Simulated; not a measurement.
C in space group Imma (No. 74; C on 8g, C on 8h) at seven volumes, the unnamed program at the PBEsol level (PAW), shape and atoms relaxed at each. One row is withheld.

```json
[
 {"V (Å³/atom)": "6.965", "P (GPa)": "16.10"},
 {"V (Å³/atom)": "7.194", "P (GPa)": "9.93"},
 {"V (Å³/atom)": "7.424", "P (GPa)": "?"},
 {"V (Å³/atom)": "7.654", "P (GPa)": "0.00"},
 {"V (Å³/atom)": "7.883", "P (GPa)": "-3.75"},
 {"V (Å³/atom)": "8.113", "P (GPa)": "-6.84"},
 {"V (Å³/atom)": "8.342", "P (GPa)": "-9.39"}
]
```

Problem. Fit the shown pressures and predict the withheld one.

Solution. P = (3/2)B₀(x^(7/2) − x^(5/2))[1 + (3/4)(B′ − 4)(x − 1)] with x = (V₀/V)^(2/3). Least squares on the six rows gives V₀ = 7.655 Å³/atom, B₀ = 136 GPa, B′ = 4.90. At V = 7.424, x = 1.0206 and P = 4.49 GPa. The run itself gave 4.53 GPa.

The start of the workflow was typed in or built on a structure type; neither database checked (COD, Materials Project) lists it. It is not the phase usual at ambient conditions (space group No. 194, 227). The cell was relaxed with PBEsol under the symmetry of its start; of distortions, only those at the zone centre were tested.

Potentials: the earlier of the program's two PAW sets. The files were generated under PBE; for other functionals the program regenerates the frozen cores, and for LDA and PBEsol the local potential too.
